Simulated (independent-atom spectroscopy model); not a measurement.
## X-ray reflectivity of C / GaP / Si

Simulated: specular X-ray reflectivity by Parratt recursion with Névot-Croce roughness and Henke factors; no beam divergence or background; θ is the grazing angle of incidence, not 2θ. Photon energy 8047.8 eV; layers from the top.

| layer | density (g/cm³) | thickness (nm) | roughness of its top (nm) |
| --- | --- | --- | --- |
| C | 2.04 | 1.72 | 0.57 |
| GaP | 3.94 | 13.1 | 0.57 |
| Si | 2.33 | substrate | 0.78 |

| θ (°) | log₁₀ R |
| --- | --- |
| 0.1 | -0.01 |
| 0.15 | -0.01 |
| 0.2 | -0.02 |
| 0.25 | -0.18 |
| 0.3 | -0.55 |
| 0.35 | -1.19 |
| 0.4 | -2.08 |
| 0.45 | -2.20 |
| 0.5 | -2.11 |
| 0.55 | -2.26 |
| 0.6 | -2.63 |
| 0.65 | -3.25 |
| 0.7 | -3.60 |
| 0.75 | -3.36 |
| 0.8 | -3.32 |
| 0.85 | -3.50 |
| 0.9 | -3.93 |
| 0.95 | -4.74 |
| 1 | -4.92 |
| 1.05 | -4.50 |
| 1.1 | -4.48 |
| 1.15 | -4.74 |
| 1.2 | -5.41 |
| 1.25 | -6.86 |
| 1.3 | -5.60 |
| 1.35 | -5.40 |
| 1.4 | -5.62 |
| 1.45 | -6.39 |
| 1.5 | -6.58 |
| 1.55 | -5.79 |
| 1.6 | -5.57 |
| 1.65 | -5.61 |
| 1.7 | -5.83 |
| 1.75 | -6.09 |
| 1.8 | -6.06 |
| 1.85 | -5.89 |
| 1.9 | -5.82 |
| 1.95 | -5.88 |
| 2 | -6.03 |
| 2.05 | -6.20 |
| 2.1 | -6.26 |
| 2.15 | -6.24 |
| 2.2 | -6.24 |
| 2.25 | -6.31 |
| 2.3 | -6.45 |
| 2.35 | -6.59 |
| 2.4 | -6.70 |
| 2.45 | -6.75 |
| 2.5 | -6.80 |
| 2.55 | -6.89 |

The reflectivity stays below one half from 0.3° on. Away from its ends the grid shows 7 minima deeper than 0.02 in log₁₀ R, and log₁₀ R is -6.9 at 2.55°.
